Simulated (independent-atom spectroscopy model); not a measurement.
Model calculation of the refractive index n = 1 − δ + i β from Henke atomic scattering factors, independent atoms; the tables cover 30 eV to 30 keV.

The intended calculation: NiPt₁₂O₁₆, density 11.916 g/cm³, photon energy 2293.2 eV.

Problem. This was typed. What does the program do?

```yaml
formula: NiPt12O16
density: 11.916   # g/cm3
photon_energy: 2.2932   # eV
```

Solution. It refuses the input: photon energy outside the tables. The energy was typed in keV where eV is read. The sound input gives δ = 2.506e-04 and β = 1.585e-04.
